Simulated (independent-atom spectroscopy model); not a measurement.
X-ray reflectivity of ZnSe / MgO

Model calculation of the specular X-ray reflectivity by Parratt recursion with Névot-Croce roughness and Henke factors; no beam divergence or background; θ is the grazing angle of incidence, not 2θ. Photon energy 6930.3 eV; layers from the top.

```csv
layer,density (g/cm³),thickness (nm),roughness of its top (nm)
ZnSe,4.88,1.71,0.57
MgO,3.58,substrate,0.37
```

(θ (°), log₁₀ R): (0.100, -0.01), (0.150, -0.01), (0.200, -0.02), (0.250, -0.03), (0.300, -0.05), (0.350, -0.76), (0.400, -1.21), (0.450, -1.52), (0.500, -1.77), (0.550, -1.97), (0.600, -2.15), (0.650, -2.31), (0.700, -2.46), (0.750, -2.59), (0.800, -2.71), (0.850, -2.83), (0.900, -2.94), (0.950, -3.04), (1.000, -3.14), (1.050, -3.24), (1.100, -3.33), (1.150, -3.42), (1.200, -3.51), (1.250, -3.60), (1.300, -3.69), (1.350, -3.77), (1.400, -3.86), (1.450, -3.95), (1.500, -4.03), (1.550, -4.12), (1.600, -4.20), (1.650, -4.29), (1.700, -4.38), (1.750, -4.46), (1.800, -4.55), (1.850, -4.64), (1.900, -4.73), (1.950, -4.83), (2.000, -4.92), (2.050, -5.02), (2.100, -5.11), (2.150, -5.21), (2.200, -5.32), (2.250, -5.42), (2.300, -5.53), (2.350, -5.64), (2.400, -5.75), (2.450, -5.87), (2.500, -5.99), (2.550, -6.11), (2.600, -6.24), (2.650, -6.38), (2.700, -6.52), (2.750, -6.66), (2.800, -6.81), (2.850, -6.97), (2.900, -7.13), (2.950, -7.30), (3.000, -7.46), (3.050, -7.63)

The reflectivity stays below one half from 0.35° on. Away from its ends the grid shows no minima deeper than 0.02 in log₁₀ R, and log₁₀ R is -7.6 at 3.05°.
